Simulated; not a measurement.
This cell of TiPbO$_{3}$ (cubic perovskite) is off equilibrium:

```
TiPbO3
1.0
    3.96654     0.00000     0.00000
    0.00000     3.96654     0.00000
    0.00000     0.00000     3.96654
Pb Ti O
1 1 3
Direct
  0.00000   0.00000   0.00000
  0.50000   0.50000   0.50000
  0.00000   0.50000   0.50000
  0.50000   0.50000   0.00000
  0.51747   0.01747   0.51747
```

These are PBE (plane waves to 420 eV, PAW, scalar-relativistic) values and carry that method's errors. k mesh 7×7×7 (Γ-centred), Fermi-Dirac smearing 0.05 eV. Energies are smeared free energies. Compression counts positive. Spin-orbit coupling is left out, though Pb is heavy. The PAW data are the program's earlier set. This is a high-temperature form of TiPbO3. TiPbO3 is run without spin polarisation. TiPbO3 was relaxed with its symmetry unable to fall.

Task: What forces act on the atoms (eV/Å, Cartesian)?

Result: 
```
atom      Fx      Fy      Fz
----  ------  ------  ------
Pb1   -0.073   0.049  -0.073
Ti2   -0.009  -0.162  -0.009
O3     0.324   0.323  -0.013
O4    -0.013   0.323   0.324
O5    -0.230  -0.533  -0.230
```

Task: Give the stress tensor in GPa and the pressure.

Result: 
```
   0.25     0.13    -0.04
   0.13     0.68     0.13
  -0.04     0.13     0.25
```
The pressure, a third of the trace, is 0.39 GPa.

Task: In it atom 5 sits (0.069, 0.069, 0.069) Å away from its relaxed site. What is its energy relative to the relaxed cell?

Result: 33.9 meV/cell.

(For displaced atoms, the force is minus the slope of the energy, and its curvature is a force constant, which sets phonon frequencies.)
